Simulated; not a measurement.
An input:

Input:
```yaml
crystal:
  lattice:
    - [4.087783678, 0.0, 0.0]
    - [0.0, 2.8520627344, 0.0]
    - [0.0, 0.0, 4.5902966976]
  atoms:
    - { symbol: Ti, position: [0.25, 0.5, 0.7256428496] }
    - { symbol: Ti, position: [0.75, 0.5, 0.2743571504] }
    - { symbol: Ni, position: [0.25, 0.0, 0.178856607] }
    - { symbol: Ni, position: [0.75, 0.0, 0.821143393] }
kpoints:
  mp_grid: { grid: [10, 14, 9] }
  band_path:
    path:
      - [[0.0, 0.0, 0.0], [0.5, 0.0, 0.0], [0.5, 0.5, 0.0], [0.0, 0.5, 0.0], [0.0, 0.0, 0.0], [0.0, 0.0, 0.5], [0.5, 0.0, 0.5], [0.5, 0.5, 0.5], [0.0, 0.5, 0.5], [0.0, 0.0, 0.5]]  # Γ-X-S-Y-Γ-Z-U-R-T-Z
      - [[0.5, 0.0, 0.0], [0.5, 0.0, 0.5]]  # X-U
      - [[0.0, 0.5, 0.0], [0.0, 0.5, 0.5]]  # Y-T
      - [[0.5, 0.5, 0.0], [0.5, 0.5, 0.5]]  # S-R
    npoints: 9
hamiltonian:
  xc: r2scan
  pseudopotentials: { kind: paw }
scf:
  n_extra_bands: 8
  convergence: { dr2_threshold: 0.0000000001 }
  occupations: { method: gaussian, width: 0.1 }
checkpoint: { write: metal.run }
output:
  forces: true
  stress: true
  eigenvalues: true
  cutoff_correction: 700 eV
  dos:
    e_range: [-15.0, 12.0]
    de: 0.05
    nscf_kmesh: { grid: [15, 22, 14] }
    projected: { site_lists: { cell: [Ni, Ti] } }
```

Problem. How many symmetry operations and irreducible k-points will the run report?

Solution. 8 operations, 240 of 1260 k-points.

Problem. With a cutoff of 500 eV, how many plane waves at Γ?

Solution. 1349.

It took very roughly 4 core-minutes on shared server cores.

Space group Pmma. The workflow started from a Materials Project entry (that database holds measured and hypothetical structures alike); the Crystallography Open Database copy checked does not list it. COD files the formula under space group No. 11, 147, so this cell is another polymorph or a model. Whether it is the stable phase at ambient conditions was not checked. The r²SCAN relaxation kept the symmetry of its start; its stability against distortions is not shown here. No spin polarisation was allowed.

Potentials: the later of the program's two PAW sets.

The program is a plane-wave DFT code.
